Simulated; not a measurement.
Screening note. Quarter-wave mirrors, gratings and waveguides shrink as index contrast grows, but a high index comes with a small gap.

The reference row is α-quartz SiO2. Wavelength 1550 nm (photon energy 0.80 eV). Each row is paired with the reference in a quarter-wave stack; only crystals with a gap above the photon energy were drawn.

Computed with a plane-wave PAW program. ε∞: LDA, linear response, mean over directions (which differ by under 30 %); gap: HSE06, on its own or a semilocal cell. Cells of the HSE06 gaps: its own cell for LiNbO3, α-quartz SiO2, Li2O; the r²SCAN cell for Si3N4 (I-43d, cI28).

No claim is made that these are known or stable phases: Si3N4 (I-43d, cI28). Over 15 meV/atom above the lowest phase of their formula at hand: Si3N4 (I-43d, cI28) (100 meV/atom, r²SCAN). Spin–orbit coupling is left out unless named; it moves the gap of LiNbO3 by under 0.05 eV.

The figures follow from the printed values by these rules: n = √ε∞; layer = λ/4n; stop band = (4/π) arcsin(|n − n_ref|/(n + n_ref)), arcsin in radians; Moss product n⁴E_g.

```csv
crystal,ε∞,E_g (eV),n,quarter wave (nm),stop band (% of the centre frequency),n⁴E_g (eV)
LiNbO3,5.56,5.13,2.358,164,24.8,160
"α-quartz SiO2, reference",2.54,7.69,1.594,243,0.0,50
Li2O (anti-fluorite),2.91,6.66,1.706,227,4.3,56
"Si3N4 (I-43d, cI28)",4.67,5.51,3.674,105,51.7,1000
```

A slip was made in one value of «n» and carried on. Locate it and redo the row.

The row of Si3N4 (I-43d, cI28) shows 3.674. From its own inputs, n = √4.67 = 2.161. Carried on: quarter wave: 1550/(4 × 2.161) = 179 nm; stop-band width: 127.3 × arcsin(|2.161 − 1.594|/(2.161 + 1.594)) = 19.3 % of the centre frequency; Moss product: 2.161⁴ × 5.51 = 120 eV. The other rows agree with the rules.

With the correction: By stop-band width (highest first): LiNbO3 (24.8 ± 3.8), Si3N4 (I-43d, cI28) (19.3 ± 3.8), Li2O (4.3 ± 3.8). The ± follows from allowances picked for this note (ε∞ 12 %, 0.25 % of the centre frequency on the figure itself), carried to first order and added in quadrature, each row's own inputs moving alone; ≈ joins neighbours closer than their two ± added in quadrature. At the edge of that rule, so that a last digit could turn the call: LiNbO3 and Si3N4 (I-43d, cI28).

ε∞ is the long-wavelength electronic value; dispersion raises indices towards the gap. HSE06 gaps come from coarse meshes and special points. Where several phases of a formula are at hand, those over 0.1 eV/atom above the lowest were not drawn (by r²SCAN where it compared them, else by the largest value; a layered or molecular lowest phase counts only with a dispersion term); other phases could lie lower still. Crystals of Pb, Bi, Tl or Hg, those whose gap spin–orbit coupling moves by over 0.3 eV, and those of Te, I or Sb with no such test at hand were not drawn. Each row is the phase named, which need not be the stable one under ambient conditions. The rows are a sample and no shortlist: familiar crystals first, some related and some not, whatever their agreement with measurement; tables with many equal figures were not kept. Limits of the draw: gap 0.2 eV or more above the photon energy; for ε, a gap over 0.5 eV at its level, values under 300, no layered crystals; no unfamiliar magnets, and cubic perovskites only if shown or known to be stable. As a rule kept out of such tables: 4f compounds, open-shell compounds run without a Hubbard term, cells found unstable in the tests at hand, cells close to a higher symmetry, and runs set to a pressure or over 12 % in volume from the crystal's fullest run.
